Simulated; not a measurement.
Q: Write an input for a single-point calculation of AcN with PBEsol (scalar-relativistic), a cutoff of 600 eV (density cutoff 5 times that), a Γ-centred 6×6×4 mesh and Gaussian smearing of 0.05 eV, without spin polarisation. Forces, stress and eigenvalues are wanted. The structure:
```
Ac N
1.0
     4.1637481362    0.0000000000    0.0000000000
    -2.0818740682    3.6059116609    0.0000000000
     0.0000000000    0.0000000000    5.8032455372
Ac N
2 2
Direct
  0.0000000000 0.0000000000 0.0000000000
  0.0000000000 0.0000000000 0.5000000000
  0.3333333333 0.6666666667 0.2500000000
  0.6666666667 0.3333333333 0.7500000000
```

A: 
```yaml
crystal:
  lattice:
    - [4.1637481362, 0.0, 0.0]
    - [-2.0818740682, 3.6059116609, 0.0]
    - [0.0, 0.0, 5.8032455372]
  atoms:
    - { symbol: Ac, position: [0.0, 0.0, 0.0] }
    - { symbol: Ac, position: [0.0, 0.0, 0.5] }
    - { symbol: "N", position: [0.3333333333, 0.6666666667, 0.25] }
    - { symbol: "N", position: [0.6666666667, 0.3333333333, 0.75] }
basis:
  ecutwfc: 600
  ecutrho_ratio: 5
kpoints:
  mp_grid: { grid: [6, 6, 4] }
hamiltonian:
  xc: pbesol
scf:
  occupations: { method: gaussian, width: 0.05 }
output:
  forces: true
  stress: true
  eigenvalues: true
```

Run as written, it has 52 valence electrons, 2909 plane waves at Γ, 24 symmetry operations and 21 irreducible k-points; it took 7 SCF iterations in all. 

The structure was built from a prototype; whether the compound forms in it isn't claimed.

Cost: the PBEsol single point behind this (4 atoms in its input) needed 3.4 s of wall time on 4 threads (processor not recorded). The program was a development build.
